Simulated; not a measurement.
# Mg3CdS4 and its competing phases

Computed with an electronic-structure code, DFT PBE, scalar-relativistic, plane waves, PAW. Settings: cutoff 420 eV, Γ-centred meshes spaced at most about 0.3 Å⁻¹ (2π included), Gaussian smearing. No spin polarisation.

Formation energies are uncorrected and refer to the elements' standard structures at the same level.

These are static total energies at zero pressure. The reference form of S is held partly by dispersion forces, which this level lacks.

The competitors are the elements and 16 reference phases of this chemical system (from databases or known types, among them Cd2S, CdS, CdS2, Mg15Cd, Mg2Cd, Mg3Cd, Mg5Cd, Mg7Cd), relaxed at the same level; other known phases may be missing.

The candidate was reached from: Mg and Cd ordered on rock salt sites.

```
Mg Cd S
1.0
    -2.65309    2.65309    5.31623
     2.65309   -2.65309    5.31623
     2.65309    2.65309   -5.31623
Mg Cd S
3 1 4
Direct
  0.00000 0.00000 0.00000
  0.75000 0.25000 0.50000
  0.25000 0.75000 0.50000
  0.50000 0.50000 0.00000
  0.75783 0.75783 0.00000
  0.24217 0.24217 0.00000
  0.50000 0.00000 0.50000
  0.00000 0.50000 0.50000
```

The lowest competing mixture at this composition:

```csv
phase,space group,source,share of atoms,ΔE_f (eV/atom)
CdS,P6_3mc (No. 186),COD,0.2500,-0.660
MgS,Fm-3m (No. 225),textbook type,0.7500,-1.444
```

Q: What are the hull's energy here, the candidate's formation energy and its margin?

A: The hull lies at -1.248 eV/atom, the weighted sum of the last column. The candidate has -1.195 eV/atom, which is 53 meV/atom above it. The candidate matches no cell in the subsets of the Crystallography Open Database and the Materials Project at hand. It is metastable at best. Whether it is a true minimum wasn't tested by phonons.
